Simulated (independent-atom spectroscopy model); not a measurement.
Simulated for a thin foil from relativistic binary-encounter-Bethe cross sections with tabulated yields, Coster-Kronig feeding and branching; no absorption or detector response. Only a fixed set of main lines is modelled (Kα, Kβ; from Sc Lℓ, Lη, Lα, Lβ1-4,6,15, Lγ1-3; from Gd Mα and Mβ, which are rough), and Siegbahn partners within 80 eV are merged at their weighted mean. Lines under 0.5 % are left out. Conditions: 200 keV beam, spectrum up to 10 keV.

Problem. Which composition gives this spectrum?

| energy (keV) | relative intensity |
| --- | --- |
| 1.582 | 36.6 |
| 1.633 | 10.2 |
| 2.050 | 100.0 |
| 2.127 | 46.6 |
| 6.753 | 0.92 |
| 7.650 | 20.4 |
| 8.266 | 3.2 |
| 8.607 | 1.7 |
| 8.709 | 8.8 |
| 8.847 | 2.2 |
| 9.048 | 3.5 |
| 9.362 | 6.6 |
| 9.443 | 57.8 |
| 9.975 | 0.64 |

In this model the signal per atom, relative to the largest, is 1.00 for the peak at 1.582, 0.910 for the peak at 2.050.

A. LuPt₃
B. Lu₅Pt₃
C. Lu₂Pt
D. Lu₃Pt

Solution. A. Assignments: 1.582 Lu Mα1,2, 1.633 Lu Mβ, 2.050 Pt Mα1,2, 2.127 Pt Mβ, 6.753 Lu Lℓ, 7.650 Lu Lα1,2, 8.266 Pt Lℓ, 8.607 Lu Lβ4, 8.709 Lu Lβ1, 8.847 Lu Lβ3, 9.048 Lu Lβ2,15, 9.362 Pt Lα2, 9.443 Pt Lα1, 9.975 Pt Lη. Intensity over signal per atom gives Lu 36.6/1.00 ≈ 37, Pt 100.0/0.910 ≈ 110, in the ratio 1 : 3.
